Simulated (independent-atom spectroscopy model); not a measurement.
**X-ray reflectivity of WO₃ / WSe₂ / Ir / MoS₂ / SiO₂**

Simulated: specular X-ray reflectivity by Parratt recursion with Névot-Croce roughness and Henke factors; no beam divergence or background; θ is the grazing angle of incidence, not 2θ. Photon energy 8047.8 eV; layers from the top.

```
layer  density (g/cm³)  thickness (nm)  roughness of its top (nm)
  WO₃             6.12            9.67                       0.14
 WSe₂              8.4            15.2                        0.6
   Ir             20.4            39.7                       0.44
 MoS₂             4.61             3.1                       0.65
 SiO₂              2.2       substrate                       0.82
```

| θ (°) | log₁₀ R |
| --- | --- |
| 0.06 | -0.01 |
| 0.07 | -0.01 |
| 0.08 | -0.01 |
| 0.09 | -0.02 |
| 0.1 | -0.02 |
| 0.11 | -0.02 |
| 0.12 | -0.02 |
| 0.13 | -0.02 |
| 0.14 | -0.03 |
| 0.15 | -0.03 |
| 0.16 | -0.03 |
| 0.17 | -0.03 |
| 0.18 | -0.04 |
| 0.19 | -0.04 |
| 0.2 | -0.04 |
| 0.21 | -0.05 |
| 0.22 | -0.05 |
| 0.23 | -0.05 |
| 0.24 | -0.06 |
| 0.25 | -0.06 |
| 0.26 | -0.07 |
| 0.27 | -0.07 |
| 0.28 | -0.08 |
| 0.29 | -0.09 |
| 0.3 | -0.10 |
| 0.31 | -0.12 |
| 0.32 | -0.14 |
| 0.33 | -0.16 |
| 0.34 | -0.20 |
| 0.35 | -0.25 |
| 0.36 | -0.34 |
| 0.37 | -0.49 |
| 0.38 | -0.77 |
| 0.39 | -1.15 |
| 0.4 | -1.00 |
| 0.41 | -0.69 |
| 0.42 | -0.55 |
| 0.43 | -0.53 |
| 0.44 | -0.58 |
| 0.45 | -0.69 |
| 0.46 | -0.80 |
| 0.47 | -0.78 |
| 0.48 | -0.64 |
| 0.49 | -0.51 |
| 0.5 | -0.43 |
| 0.51 | -0.40 |
| 0.52 | -0.40 |
| 0.53 | -0.43 |
| 0.54 | -0.49 |
| 0.55 | -0.61 |

The reflectivity stays below one half from 0.36° on. Away from its ends the grid shows 2 minima deeper than 0.02 in log₁₀ R, and log₁₀ R is -0.6 at 0.55°.
